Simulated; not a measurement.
According to the unnamed program at the PBE level (PAW), LaTe₂ in the tetragonal phase (P4/nmm; Te on 2a, Te on 2c, La on 2c) relaxes to a = 4.569 Å, c = 9.273 Å. Its formation energy from the elements is -1.40 eV/atom, with no fitted shifts.

Electronic character: metallic (no gap).

An equation-of-state fit gives a bulk modulus of 52.6 GPa.

The workflow started from an entry of the Crystallography Open Database (COD), which files this formula under 2 space groups. Its standing as an ambient phase is unchecked. Symmetry was held in the PBE relaxation; whether a distortion lowers the energy is not shown. The references are the lowest solids computed at this level, not always the standard phases. Spin–orbit coupling is left out wherever it is not named.

Potentials: the later of the program's two PAW sets.
